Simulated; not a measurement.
CuI (CsCl type, Pm-3m) under volume change, HSE06 in a plane-wave PAW code, scaled uniformly.

```
V (Å³/atom)  E − E(relaxed) (meV/atom)  P (GPa)  gap on the k-mesh (eV)
-----------  -------------------------  -------  ----------------------
23.065                            27.6     4.24                    0.29
23.825                            11.5     2.56                    0.43
24.586                             2.7     1.17                    0.55
25.346                             0.0     0.01                    0.66
26.106                             2.3    -0.95                    0.77
26.867                             8.7    -1.75                    0.80
27.627                            18.7    -2.42                    0.79
```

Question: What does a third-order Birch–Murnaghan fit give for V₀, B₀ and B′?

Answer: V₀ = 25.35 Å³/atom, B₀ = 35.1 GPa, B′ = 5.2.

The cell is a constructed one: a structure type filled with these elements; neither database checked (COD, Materials Project) lists it. It is not the phase usual at ambient conditions (space group No. 216). The HSE06 relaxation kept the symmetry of its start; whether a distortion lowers the energy is not shown. The run is not spin-polarised. Spin–orbit coupling is left out wherever it is not named.

Potentials: the later of the program's two PAW sets.
